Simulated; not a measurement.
Unnamed-code input:

Unnamed-code input:
```yaml
crystal:
  lattice:
    - [1.4429078058, -2.500141689, 0.0]
    - [1.4429078058, 2.500141689, 0.0]
    - [0.0, 0.0, 4.8094030701]
  atoms:
    - { symbol: Au, position: [0.6665716723, 0.3334283277, 0.25] }
    - { symbol: Au, position: [0.3334283277, 0.6665716723, 0.75] }
kpoints:
  mp_grid: { grid: [16, 16, 9] }
hamiltonian:
  xc: r2scan
  dispersion: d4
  pseudopotentials: { kind: paw }
scf:
  occupations: { method: gaussian, width: 0.1 }
relax:
  f_tol: 0.002
  max_steps: 60
  cell: { stress_tol: 0.015 }
output: { eigenvalues: true }
```

Output (shortened):

```
Relaxation: its limit of steps is 60 (relax.max_steps)
Pseudopotentials: kind: paw
Pseudopotential: Au, paw, valence charge 19
Functional definition: r2SCAN
Crystal: 2 atoms, lattice volume = 34.700 Å³
Basis set: ecut = 500 eV, 881 PW (Γ), exchange–correlation on 96×96×144 points (64 copies of the dense FFT grid, shifted against one another)
Bands: 23, of which v1, the nominal top of the filled ones, is band 19 counted from 1 (18 counted from 0)
Symmetry: 8 space group operations
Space group: Cmcm (ITA 63), of the structure as read, at distance tolerance 3.3e-5 Å
k-points: 365 of 2304
PAW frozen core: Au, regenerated for the run's functional
Initial wavefunctions: pseudopotential atomic-orbital guess
Eigensolver: davidson
Functional: x = r2scan, c = r2scan; τ floored in thin density (d = 2e-4 eV/Å³)
all-band conjugate gradients solve this SCF's bands
SCF 1 converged in 7 iterations: F = -26327.442189 eV  dr2 = 3.07e-8
relax step   1: F+E_penalty+E_count = -26327.44218907 eV  Δ(F+E_penalty+E_count) = +0.000e0 eV  max|allowed force component| = 2.854e-4 eV/Å  Δτ_max = 0.0000 Å  P = +0.368 GPa  Ω = 34.700 Å³  (7 SCF iters, dr2 threshold 1.00e-7 eV, accepted)
density extrapolation: transplant  |δρ|_rms = 2.729e-2 e/Å³  SAD shift = 1.159e-2 e/Å³
Crystal: 2 atoms, lattice volume = 34.938 Å³
Initial density: handed on by an earlier stage of this run
Initial wavefunctions: those handed on with the density
SCF 2 converged in 5 iterations: F = -26327.441919 eV  dr2 = 1.62e-7
relax step   2: F+E_penalty+E_count = -26327.44191905 eV  Δ(F+E_penalty+E_count) = +2.700e-4 eV  max|allowed force component| = 1.439e-4 eV/Å  Δτ_max = 0.0001 Å  P = -0.724 GPa  Ω = 34.938 Å³  energy of the carried Pulay correction = -1.183e-4 eV  (5 SCF …
density extrapolation: transplant  |δρ|_rms = 2.701e-2 e/Å³  SAD shift = 6.956e-3 e/Å³
Crystal: 2 atoms, lattice volume = 34.785 Å³
SCF 3 converged in 9 iterations: F = -26327.442339 eV  dr2 = 9.35e-13
relax step   3: F+E_penalty+E_count = -26327.44233875 eV  Δ(F+E_penalty+E_count) = -1.497e-4 eV  max|allowed force component| = 1.878e-4 eV/Å  Δτ_max = 0.0001 Å  P = -0.038 GPa  Ω = 34.785 Å³  energy of the carried Pulay correction = -4.221e-5 eV  (9 SCF iters, accepted)
density extrapolation: transplant  |δρ|_rms = 2.718e-2 e/Å³  SAD shift = 4.628e-3 e/Å³
Crystal: 2 atoms, lattice volume = 34.772 Å³
SCF 4 converged in 4 iterations: F = -26327.442411 eV  dr2 = 3.31e-8
relax step   4: F+E_penalty+E_count = -26327.44241057 eV  Δ(F+E_penalty+E_count) = -7.182e-5 eV  max|allowed force component| = 9.586e-5 eV/Å  Δτ_max = 0.0001 Å  P = -0.002 GPa  Ω = 34.772 Å³  energy of the carried Pulay correction = -3.504e-5 eV  (4 SCF …
density extrapolation: transplant  |δρ|_rms = 2.717e-2 e/Å³  SAD shift = 8.215e-4 e/Å³
Crystal: 2 atoms, lattice volume = 34.770 Å³
SCF 5 converged in 6 iterations: F = -26327.442413 eV  dr2 = 8.40e-10
relax step   5: F+E_penalty+E_count = -26327.44241295 eV  Δ(F+E_penalty+E_count) = -2.380e-6 eV  max|allowed force component| = 2.893e-5 eV/Å  Δτ_max = 0.0001 Å  P = +0.000 GPa  Ω = 34.770 Å³  energy of the carried Pulay correction = -3.427e-5 eV  (6 SCF …
Crystal: 2 atoms, lattice volume = 34.770 Å³
Initial wavefunctions: pseudopotential atomic-orbital guess (no wavefunctions were taken with the density)
SCF 6 converged in 7 iterations: F = -26327.442453 eV  dr2 = 2.74e-13
relax step   6: F+E_penalty+E_count = -26327.44245312 eV  Δ(F+E_penalty+E_count) = -4.017e-5 eV  max|allowed force component| = 2.004e-5 eV/Å  Δτ_max = 0.0000 Å  P = +0.001 GPa  Ω = 34.770 Å³  stress off target by 4.71e-3 GPa  SCF on the basis re-selected at …
SCF converged after 7 iterations
Free energy (F): -26327.442453 eV
Harris-Foulkes:  -26327.442453 eV  (|F-HF|=1.09e-11)
Internal energy: -26327.437085 eV  (E = F + TS)
E sigma→0 (E₀):  -26327.439769 eV
Entropy (-TS):   -0.005368 eV (-2.684 meV/atom)
Fermi energy:    19.968902 eV
--- Per-component energies (eV) ---
  E_band       = -469.475333
  E_kinetic    = 1211.057877
  E_local      = -3481.033472  (includes V_loc(G=0)·N_el)
  E_nonlocal   = 151.985789
  E_hartree    = 1485.455335
  E_xc         = -436.115287
  E_vxc        = -613.360217  (∫ρ·V_xc dr)
  E_paw        = -19462.642367  (= ΣΔE_a)
  E_vpaw       = -750.874999  (= ΣTr[D̂ρ^β])
  E_aug_tail   = 0.001339  (compensation charges beyond the density's cutoff)
  E_vtau       = 41.837682  (kinetic-family band-sum trace: ∫τ·v_τ [+ j·A + Jᵃ·Aᵃ] dr)
  E_ewald      = -5795.342407
  E_disp       = -0.451244  (pairwise vdW)
  E_core_change = -0.352647  (= ΣΔE_core)
  E_smearing   = -0.005368  (= −TS)
  E_closure    =  0.000000  (closes the sum)
  Σ components = -26327.442453   (vs F -26327.442453, Δ=0.00e0)
--- Forces (eV/Å), atoms counted from 1 ---
  atom   1  Au     0.00000000    -0.00002004     0.00000000
  atom   2  Au     0.00000000     0.00002004     0.00000000
  max |Σ_I F_I| component: 0.0 eV/Å
--- Stress (GPa, compression-positive) ---
        0.004706       0.000000       0.000000
        0.000000       0.002830       0.000000
        0.000000       0.000000      -0.003068
  P = ⅓ Tr σ = 0.0015 GPa (0.015 kbar)
  The stress holds the Pulay correction. Without it, at fixed plane waves, as pw.x and ABINIT print it: P = -0.0789 GPa
  The stress includes an estimate of the error left by incomplete SCF convergence (largest component 0.0000 GPa).
--- Band table (eV; the first three rows and the last of 365) ---
  k-point 0: bands = ["-87.6167", "-87.6058", "-38.5969", "-38.4162", "-38.4162", "-38.3900", "-38.3858", "-38.3857", "10.0784", "12.4879", "14.9966", "15.2007", "15.2055", "15.5249", "15.5288", "16.1126", "16.1147", "17.5494", "17.5498", "19.1489", …
  k-point 1: bands = ["-87.6164", "-87.6061", "-38.5908", "-38.4153", "-38.4153", "-38.3963", "-38.3867", "-38.3866", "10.1860", "12.4900", "14.9699", "15.1695", "15.1743", "15.4909", "15.4948", "16.1995", "16.2017", "17.5353", "17.5356", "18.4019", …
  k-point 2: bands = ["-87.6154", "-87.6071", "-38.5730", "-38.4145", "-38.4127", "-38.4126", "-38.3893", "-38.3892", "10.4991", "12.4751", "14.9044", "15.1148", "15.1193", "15.4019", "15.4058", "16.4145", "16.4167", "17.1126", "17.4831", "17.4832", …
  k-point 364: bands = ["-87.6032", "-87.6026", "-38.6005", "-38.5945", "-38.4557", "-38.4493", "-38.4449", "-38.4412", "12.7620", "12.9519", "13.8568", "13.9732", "16.0616", "16.5067", "17.0466", "17.6738", "17.9318", "17.9595", "20.3080", "20.7976", …
  band table: 23 of 23 bands, residual norms ≤ 1.0e-3 eV
--- Relaxed structure (5 steps of the walk, 4 accepted, 1 SCFs on fresh bases) ---
  F+E_penalty+E_count = -26327.44245312 eV   max|allowed force component| = 2.004e-5 eV/Å   (the final SCF, on the basis selected at the relaxed cell)
to start a new deck from the relaxed geometry:
  cell:  # Å, volume = 34.7704 Å³
    - [1.446936379684487, -2.5070599584715794, 0.0]
    - [1.446936379684487, 2.5070599584715794, 0.0]
    - [0.0, 0.0, 4.792534377846144]
  atoms:
    - { symbol: Au, position: [0.666628229833549, 0.33337177016645103, 0.24999999999999994] }
    - { symbol: Au, position: [0.33337177016645103, 0.666628229833549, 0.7499999999999998] }
```

Cost: around 3 core-minutes (rough) on shared cores.

Space group P6_3/mmc (hcp (Mg type)). The first step of the workflow began from a Materials Project structure, measured or hypothetical; the Crystallography Open Database files this formula in space group No. 194, but the cells were not matched. It is not the phase usual at ambient conditions (space group No. 225). The cell was relaxed with r²SCAN+D4 under the symmetry of its start; its stability against distortions is not shown here. The pairwise dispersion correction was not fitted to metals. Point labels and valley counts follow the cell and symmetry of the run, lower than the named group. Spin–orbit coupling is left out wherever it is not named.

Potentials: the later of the program's two PAW sets.

The unnamed code is a plane-wave DFT program.
